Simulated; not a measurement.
An elastic tensor (GPa, Voigt order, standard axes) from DFT-LDA with PAW potentials:

```
 106  42.8  42.8   0.0   0.0   0.0
42.8   106  42.8   0.0   0.0   0.0
42.8  42.8   106   0.0   0.0   0.0
 0.0   0.0   0.0  53.3   0.0   0.0
 0.0   0.0   0.0   0.0  53.3   0.0
 0.0   0.0   0.0   0.0   0.0  53.3
```

Q: Which compound is it?
A) BP, zinc blende
B) AlP, zinc blende
C) BeTe, zinc blende
D) Be, bcc (W type)

A: C, BeTe, zinc blende

Space group F-43m (zinc blende). The LDA relaxation kept the symmetry of its start. Scalar-relativistic: spin–orbit coupling is off unless named, which matters more the heavier the elements.

Potentials: the earlier of the program's two PAW sets. The files were generated under PBE; for other functionals the program regenerates the frozen cores, and for LDA and PBEsol the local potential too.
